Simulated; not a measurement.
According to DFT-PBE with PAW potentials, SiB2Mo2 in the orthorhombic phase (Cmmm; Si on 2a, Mo on 4j, B on 4i) relaxes to a = 3.062 Å, b = 11.182 Å, c = 3.141 Å. Against the elements it lies at -0.35 eV/atom, with no fitted shifts.

Electronic character: metallic (no gap).

The start of the workflow was typed in or built on a structure type; neither database checked (COD, Materials Project) lists it. Its standing as an ambient phase is unchecked. Symmetry was held in the PBE relaxation; its stability against distortions is not shown here. No spin polarisation was allowed. The references are the lowest solids computed at this level, not always the standard phases. Spin–orbit coupling is left out wherever it is not named.

Potentials: the earlier of the program's two PAW sets.
